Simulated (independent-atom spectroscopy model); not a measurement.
# Sc₅Re₂₄: neutron scattering length density

Material: Sc₅Re₂₄, density 16.997 g/cm³ (from a DFT-relaxed cell). Calculated from tabulated bound coherent scattering lengths (real part) and cross sections, with absorption scaled as 1/v; nuclear scattering only.

Wavelength 0.5 Å.

* Scattering length density: 6.13 × 10⁻⁶ Å⁻²
* Critical q: 0.0176 Å⁻¹
* Absorption coefficient: 1.39 cm⁻¹
* Incoherent coefficient: 0.0962 cm⁻¹
* N × coherent cross section (no crystal structure): 0.762 cm⁻¹
* 1/e length, absorption and incoherent: 6.73 mm
* X-ray scattering length density at Cu Kα (rₑNΣf₁, Henke): 110 × 10⁻⁶ Å⁻²
